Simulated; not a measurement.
Relaxing AlB3Ru2

Method: DFT r2SCAN, scalar-relativistic, plane waves, PAW. (500 eV cutoff, 10×8×10 k-mesh, Gaussian smearing of 0.10 eV, no spin polarisation)

What was changed: 3 of 4 Al sites taken by B, cell and atoms relaxed.

Command:

```bash
dft run input.yaml --threads 1 --pin off --max-ram 2560MiB --backend cpu --events-out ev --progress --plain --runs-dir out
```

Input:

```yaml
crystal:
  lattice:
    - [2.8341431201, 2.8341431201, 0.0]
    - [-2.8341431201, 2.8341431201, 0.0]
    - [-1.41707156, -1.41707156, 3.6131156818]
  atoms:
    - { symbol: Al, position: [0.6716114227, 0.0, 0.3432228453] }
    - { symbol: B, position: [0.1716114227, 0.5, 0.3432228453] }
    - { symbol: B, position: [0.3283885773, 0.0, 0.6567771547] }
    - { symbol: B, position: [0.8283885773, 0.5, 0.6567771547] }
    - { symbol: Ru, position: [0.5, 0.5, 0.0] }
    - { symbol: Ru, position: [0.0, 0.0, 0.0] }
basis:
  ecutwfc: 500
kpoints:
  mp_grid: { grid: [10, 8, 10] }
hamiltonian:
  xc: r2scan
scf:
  occupations: { method: gaussian, width: 0.1 }
output:
  forces: true
  stress: true
  eigenvalues: true
relax:
  adjacent_minimum: "off"
  f_tol: 0.015
  max_steps: 60
  cell: { stress_tol: 0.15 }
```

F is the free energy. Steps run on the plane waves of an earlier cell, but the last one, and at times one on the way, on a freshly chosen basis, so a repeated geometry can differ a little in energy.

Steps:

```tsv
step	F − F(1) (eV)	largest force component (eV/Å)	V (Å³/atom)	P (GPa)
1	0.0000	2.346	9.674	2.95
2	-0.2139	1.213	9.731	0.72
3	-0.3286	0.237	9.666	3.94
4	-0.3389	0.154	9.880	-2.28
5	-0.3441	0.055	9.807	-0.14
6	-0.3447	0.005	9.804	0.00
7	-0.3450	0.005	9.804	0.01
```

Relaxed structure:

```cif
data_structure
_symmetry_space_group_name_H-M 'P 1'
_symmetry_Int_Tables_number 1
_cell_length_a 4.0335
_cell_length_b 3.9466
_cell_length_c 4.2098
_cell_angle_alpha 90.000
_cell_angle_beta 118.624
_cell_angle_gamma 90.000
_cell_volume 58.82
loop_
_atom_site_label
_atom_site_type_symbol
_atom_site_fract_x
_atom_site_fract_y
_atom_site_fract_z
_atom_site_occupancy
Al1 Al 0.67891 0.00000 0.35782 1
B1 B 0.17204 0.50000 0.34407 1
B2 B 0.33640 0.00000 0.67281 1
B3 B 0.84347 0.50000 0.68693 1
Ru1 Ru 0.47365 0.50000 0.94730 1
Ru2 Ru 0.99553 0.00000 0.99107 1
```

Symmetry: Amm2, No. 38, orthorhombic system. Conventional cell: a = 3.947 Å, b = 4.033 Å, c = 7.391 Å, α = 90.00°, β = 90.00°, γ = 90.00°. Al (site symmetry mm2) has 5 B at 2.32 to 2.53 Å and 5 Ru at 2.34 to 2.49 Å as nearest neighbours. B (site symmetry mm2) is surrounded by 5 Ru at 2.23 to 2.49 Å and 5 B at 2.32 to 2.43 Å. Around B (site symmetry mm2) lie 5 Ru at 2.22 to 2.52 Å and 2 B at 2.32 Å and 3 Al at 2.33 to 2.53 Å. B (site symmetry mm2) is surrounded by 4 Ru at 2.23 to 2.27 Å and 2 Al at 2.32 Å and 3 B at 2.38 to 2.43 Å. Around Ru (site symmetry mm2) lie 7 B at 2.22 to 2.49 Å and 2 Al at 2.49 Å. Around Ru (site symmetry mm2) lie 7 B at 2.27 to 2.52 Å and 3 Al at 2.34 to 2.43 Å.

The run converged. Time: 5 min on 1 thread of Intel(R) Xeon(R) Platinum 8488C (Sapphire Rapids) (shared host), peak memory 0.65 GiB.